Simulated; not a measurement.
## Calculated with an electronic-structure code: YS, single run

input.yaml:

```yaml
crystal:
  lattice:
    - [0.0, 2.801255, 2.801255]
    - [2.801255, 0.0, 2.801255]
    - [2.801255, 2.801255, 0.0]
  atoms:
    - { symbol: S, position: [0.0, 0.0, 0.0] }
    - { symbol: "Y", position: [0.5, 0.5, 0.5] }
  symmetry: { tolerance: 0.0003 }
kpoints:
  mp_grid: { grid: [8, 8, 8], shift: [0, 0, 0] }
magnetization:
  spin_polarized: false
scf:
  occupations: { method: fermi_dirac }
  initial_density: { chi_scale: 0.0 }
  mixing: { preconditioner: none }
hamiltonian:
  pseudopotentials: { kind: paw }
  xc: pbesol
basis:
  ecutwfc: 420
output:
  forces: true
  stress: true
  eigenvalues: true
```

Launch command:

```bash
dft run input.yaml --threads 1 --pin off --max-ram 2560MiB --backend cpu --events-out ev --progress --plain --runs-dir out
```

Origin of the cell: a known structure type with other elements, at an estimated volume, so it need not be a known compound.

The smearing width isn't typed, so it takes its default of 0.1 eV.

Output (shortened):

```
SCF iter   1: F=—  HF=-4684.392646 eV  Δρ=2.82e-2  dr2=6.83e-1
SCF iter   2: F=—  HF=-4684.222412 eV  Δρ=1.46e-2  dr2=9.64e-2  defer=41
SCF iter   3: F=—  HF=-4684.197211 eV  Δρ=5.75e-3  dr2=9.91e-3  defer=41
SCF iter   4: F=—  HF=-4684.196546 eV  Δρ=5.01e-4  dr2=9.95e-5  defer=41
SCF iter   5: F=—  HF=-4684.196520 eV  Δρ=9.90e-5  dr2=2.37e-6  defer=41
SCF iter   6: F=-4684.196520 eV  HF=-4684.196520 eV  Δρ=1.57e-5  dr2=6.00e-8
SCF 1 converged in 6 iterations: F = -4684.196520 eV  dr2 = 6.00e-8
SCF converged after 6 iterations
Free energy (F): -4684.196520 eV
Harris-Foulkes:  -4684.196520 eV  (|F-HF|=2.27e-8)
Internal energy: -4684.159823 eV  (E = F + TS)
E sigma→0 (E₀):  -4684.178171 eV
Entropy (-TS):   -0.036697 eV (-18.349 meV/atom)
Fermi energy:    11.511430 eV
--- Per-component energies (eV) ---
  E_band       = -91.879384
  E_kinetic    = 413.664512
  E_local      = -643.231839  (includes V_loc(G=0)·N_el)
  E_nonlocal   = 79.380146
  E_hartree    = 202.816956
  E_xc         = -269.528141
  E_vxc        = -287.866361  (∫ρ·V_xc dr)
  E_paw        = -3357.566599  (= ΣΔE_a)
  E_vpaw       = -59.464719  (= ΣTr[D̂ρ^β])
  E_aug_tail   = 0.000004  (compensation charges beyond the density's cutoff)
  E_ewald      = -1109.905583
  E_core_change = 0.210722  (= ΣΔE_core)
  E_smearing   = -0.036697  (= −TS)
  Σ components = -4684.196520   (vs F -4684.196520, Δ=0.00e0)
--- Forces (eV/Å), atoms counted from 1 ---
  atom   1  S     -0.000000    -0.000000     0.000000
  atom   2  Y      0.000000    -0.000000     0.000000
  max |Σ_I F_I| component: 0.0 eV/Å
--- Stress (GPa, compression-positive) ---
       -6.650276       0.000000       0.000000
       -0.000000      -6.650276       0.000000
        0.000000       0.000000      -6.650276
  P = ⅓ Tr σ = -6.6503 GPa (-66.503 kbar)
```

Caveats: no moments, though an odd count or open d shells may carry them.

It ran for 1.4 s of wall time on 1 CPU thread(s) of a shared host, from the program's own first density.
